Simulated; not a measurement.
A starting guess for ZrB2:

```yaml
crystal:
  lattice:
    - [3.16500, 0.00000, 0.00000]
    - [-1.58250, 2.74097, 0.00000]
    - [0.00000, 0.00000, 3.52000]
  atoms:
    - { symbol: Zr, position: [0.00000, 0.00000, 0.00000] }
    - { symbol: B, position: [0.33333, 0.66667, 0.50000] }
    - { symbol: B, position: [0.66667, 0.33333, 0.50000] }
```

What pressure does r²SCAN in a plane-wave PAW code find here?

2.5 GPa.

Cell and atoms are relaxed under the start's symmetry. What changes?

The volume grows by 1.1 % and the energy changes by -1 meV/atom; space group P6/mmm. Structure at the end of this first relaxation, on a coarse k-mesh:
```yaml
crystal:
  lattice:
    - [3.16989, 0.00000, 0.00000]
    - [-1.58494, 2.74520, 0.00000]
    - [0.00000, 0.00000, 3.54616]
  atoms:
    - { symbol: Zr, position: [0.00000, 0.00000, 0.00000] }
    - { symbol: B, position: [0.33333, 0.66667, 0.50000] }
    - { symbol: B, position: [0.66667, 0.33333, 0.50000] }
```

The r²SCAN relaxation kept the symmetry of its start. No spin polarisation was allowed.

Potentials: the later of the program's two PAW sets.
